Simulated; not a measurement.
# NaAc

Method: PBE, scalar-relativistic; no spin polarisation; PAW, 600 eV, Γ-centred 10×10×6 mesh, 0.05 eV Gaussian smearing. The datasets are the program's generated set soft_2.

```yaml
crystal:
  lattice:
    - [3.84004, 0.00000, 0.00000]
    - [-1.92002, 3.32558, 0.00000]
    - [0.00000, 0.00000, 6.61219]
  atoms:
    - { symbol: Ac, position: [0.33333, 0.66667, 0.50000] }
    - { symbol: Na, position: [0.00000, 0.00000, 0.00000] }
```

The chain of runs began from a structure of the Materials Project database, expanded in volume; all values here are this work's own. Such entries can be computed or ordered models and not known phases.

At this volume the pressure is 0.09 GPa.

The cell has space group P-6m2 (read at 0.01 Å). In it the stress is 0.19, 0.19, -0.13, 0.00, 0.00, 0.00 GPa, so the shape isn't fully relaxed, and the largest force component 0.000 eV/Å. Each change below starts from this cell, without further relaxation. Stress is in GPa, positive in compression, in the order xx, yy, zz, yz, xz, xy; energies are counted from the cell above and are free energies with the smearing's entropy, which match forces and stress in a metal.

What happens when atom 2 (Na) is moved by 0.12 Å along z?

The energy changes by 9.5 meV per cell, and the force on it along the shift is -0.158 eV/Å (−F/u = 1.32 eV/Å²). Stress: 0.21, 0.21, -0.03, 0.00, 0.00, 0.00.
| atom | Fx (eV/Å) | Fy | Fz |
| --- | --- | --- | --- |
| Ac1 | 0.000 | 0.000 | 0.158 |
| Na2 | 0.000 | 0.000 | -0.158 |
In a harmonic crystal the energy would rise by −½F·u = ½ × 1.32 × 0.12² eV = 9.5 meV, which matches.

One atom was moved along a Cartesian axis, and these forces appeared. Which atom, and about how far?
```tsv
atom	Fx (eV/Å)	Fy	Fz
Ac1	0.033	-0.003	0.000
Na2	-0.033	0.003	0.000
```

Atom 2 (Na) is moved by 0.12 Å along x; the energy changes by 2.0 meV per cell. Moving the other atom the opposite way is the same thing.

What stress follows from an engineering strain of -2 % in zz, atoms carried along?

0.27, 0.27, 0.54, 0.00, 0.00, 0.00 GPa; the energy changes by 2.1 meV per cell.
The change of the stress over the strain gives a clamped-atom stiffness of about 33 GPa for this component, a secant value that lies under the elastic constant in tension and over it in compression, by several per cent for each per cent of strain.
In a harmonic crystal the energy would rise by V(½Cε² − σ₀ε), with σ₀ the stress of the unstrained cell, = 2.2 meV, which matches.

A single strain component, atoms carried along, gave the stress -0.97, -0.15, -0.23, 0.00, 0.00, 0.00. Which component, and about how large?

An engineering strain of 3 % in xx; the energy changes by 6.6 meV per cell.

All atoms and the cell are disturbed at random:
```
CELL_PARAMETERS angstrom
3.96234 -0.01452 -0.02663
-1.99374 3.39322 0.00860
-0.04586 -0.00937 6.64311
ATOMIC_POSITIONS crystal
Ac 0.35662 0.68332 0.51275
Na 0.97671 0.98334 0.98725
```
Give the energy change, the stress and the forces.

35.3 meV per cell; stress -1.01, -0.99, -0.23, 0.05, 0.11, 0.26 GPa.
| atom | Fx (eV/Å) | Fy | Fz |
| --- | --- | --- | --- |
| Ac1 | -0.052 | -0.024 | -0.209 |
| Na2 | 0.052 | 0.024 | 0.209 |

All atoms and the cell are disturbed at random:
```xyz
2
Lattice="3.7641 0.0056 0.0249 -1.8772 3.3421 0.0197 0.0429 0.0639 6.5837" Properties=species:S:1:pos:R:3 pbc="T T T"
Ac    0.1946    2.1547    3.1739
Na   -0.1699    0.1072    0.1394
```
Give the energy change, the stress and the forces.

75.0 meV per cell; stress 0.80, 0.58, 0.75, -0.06, -0.22, 0.56 GPa.
```tsv
atom	Fx (eV/Å)	Fy	Fz
Ac1	-0.072	0.008	0.413
Na2	0.072	-0.008	-0.413
```

No spin–orbit coupling, a notable omission for heavy elements.

Timing: 7 timed runs behind this (PBE single point; inputs of 2 atoms) took 4.3 to 23 s of wall time each (median 13 s), on 2 threads (processor not recorded). The program was a development build.
